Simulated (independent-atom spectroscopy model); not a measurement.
## X-ray reflectivity of InSb / GaAs

Simulated: specular X-ray reflectivity by Parratt recursion with Névot-Croce roughness and Henke factors; no beam divergence or background; θ is the grazing angle of incidence, not 2θ. Photon energy 6930.3 eV; layers from the top.

```
layer  density (g/cm³)  thickness (nm)  roughness of its top (nm)
 InSb             5.64            7.09                       0.59
 GaAs             5.32       substrate                       0.69
```

```tsv
θ (°)	log₁₀ R
0.1	-0.03
0.15	-0.05
0.2	-0.07
0.25	-0.10
0.3	-0.15
0.35	-0.29
0.4	-0.92
0.45	-1.22
0.5	-1.44
0.55	-1.64
0.6	-1.84
0.65	-2.03
0.7	-2.22
0.75	-2.42
0.8	-2.61
0.85	-2.78
0.9	-2.93
0.95	-3.06
1	-3.15
1.05	-3.23
1.1	-3.31
1.15	-3.38
1.2	-3.46
1.25	-3.55
1.3	-3.66
1.35	-3.77
1.4	-3.89
1.45	-4.02
1.5	-4.15
1.55	-4.26
1.6	-4.37
1.65	-4.46
1.7	-4.53
1.75	-4.59
1.8	-4.66
1.85	-4.72
1.9	-4.79
1.95	-4.87
2	-4.96
2.05	-5.06
2.1	-5.17
2.15	-5.29
2.2	-5.40
2.25	-5.51
2.3	-5.61
2.35	-5.70
2.4	-5.78
2.45	-5.86
2.5	-5.92
2.55	-6.00
```

The reflectivity stays below one half from 0.4° on. Away from its ends the grid shows no minima deeper than 0.02 in log₁₀ R, and log₁₀ R is -6.0 at 2.55°.
